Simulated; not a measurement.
Phonons of a relaxed structure of Mo by density-functional perturbation theory (low response-accuracy setting, no LO–TO term) at Γ and zone-boundary points with q components 0 or ½ of the primitive reciprocal vectors. Method: r2SCAN (plane waves to 500 eV, PAW, scalar-relativistic). Γ-centred k-mesh 16×16×16, Fermi–Dirac smearing 0.05 eV. The values are rounded to 5 cm⁻¹; in metals and narrow-gap cells they move by 10 % and more with mesh and smearing.

```xyz
1
Lattice="-1.5753 1.5753 1.5753 1.5753 -1.5753 1.5753 1.5753 1.5753 -1.5753" Properties=species:S:1:pos:R:3 pbc="T T T"
Mo     0.0000     0.0000     0.0000
```

Space group Im-3m (No. 229), bcc (W type).

```csv
q,wavenumbers (cm⁻¹; i marks imaginary)
Γ,0 (×3)
"N (½, 0, 0)","150, 205, 265"
"H (½, ½, ½)",180 (×3)
```

Q: What do these wavenumbers say about the structure?

A: No instability shows at these points (nothing beyond 15i cm⁻¹, the threshold used here). Other wavevectors were not sampled, so this does not prove stability.

No spin polarisation in the result.
